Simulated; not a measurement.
**Data sheet: InP (DFT)**

InP:
```
CELL_PARAMETERS angstrom
      4.15257     0.00000     0.00000
     -2.07628     3.59623     0.00000
      0.00000     0.00000    13.59703
ATOMIC_POSITIONS crystal
  In 0.66667 0.33333 0.00000
  P  0.66667 0.33333 0.18771
  In 0.00000 0.00000 0.25012
  P  0.00000 0.00000 0.43717
  In 0.33333 0.66667 0.50000
  P  0.33333 0.66667 0.68771
  In 0.00000 0.00000 0.75012
  P  0.00000 0.00000 0.93717
```

Space group P6_3mc (No. 186); conventional cell a = b = 4.1526 Å, c = 13.5970 Å, α = β = 90.00°, γ = 120.00°.

Method: DFT-PBEsol with PAW potentials. Geometry: relaxed at this level of theory. Other levels are named where they apply.

### Cell and energy

Volume per atom: 25.38 Å³
Density: 4.77 g/cm³
Formation energy from the elements (no fitted shifts): -0.21 eV/atom

### Electronic structure

* **Band gap**: 0.60 eV (direct)
* **Valence-band maximum**: at Γ
* **Conduction-band minimum**: at Γ
* **Electron effective mass**: 0.049 mₑ (isotropic)
* **Electron effective mass with spin–orbit coupling**: 0.049 mₑ (isotropic)
* **Hole effective mass, band 1 of 2 at the edge**: 1.1 along x, 0.99 along z (mₑ)
* **Hole effective mass, band 2 of 2 at the edge**: 0.048 along x, 0.99 along z (mₑ)
* **Hole effective mass with spin–orbit coupling**: 0.092, 0.092, 1.0 mₑ (principal values)
* **HSE06 gap on the PBEsol cell**: 1.48 eV
* **Gap with spin–orbit coupling**: 0.57 eV

### Mechanics

Bulk modulus (Birch–Murnaghan fit): 66.6 GPa
Pressure derivative B′: 4.6
Elastic constants (relaxed ions, GPa): C11 = 113, C12 = 49.0, C13 = 37.3, C33 = 127, C44 = 27.2
Mechanical stability: stable (all eigenvalues of C positive)
Hill bulk and shear moduli: 66.7 and 32.1 GPa
Young's modulus: 82.9 GPa
Poisson's ratio: 0.29
Debye temperature from the elastic constants: 293 K
Piezoelectric stress constants (proper, relaxed ions, C/m²): e31 = e32 = -0.04

### Dielectric response

- Electronic dielectric constant ε∞ (DFPT) = 11.2 (xx = yy), 11.2 (zz)
- Born charges (a third of the trace) = In +2.47 to +2.48, P -2.48 to -2.47 e

### Phonons

Highest zone-centre frequency (without LO–TO term): 331 cm⁻¹
Zone-centre stability: no imaginary mode at Γ

The start of the workflow was typed in or built on a structure type; the Crystallography Open Database copy checked does not list it. It is not the phase usual at ambient conditions (space group No. 216). The cell was relaxed with PBEsol under the symmetry of its start. Signs of piezoelectric constants follow the polarity of the cell as given. The references are the lowest solids computed at this level, not always the standard phases. Scalar-relativistic: spin–orbit coupling is off unless named, which matters more the heavier the elements.

Potentials: the earlier of the program's two PAW sets. The files were generated under PBE; for other functionals the program regenerates the frozen cores, and for LDA and PBEsol the local potential too.
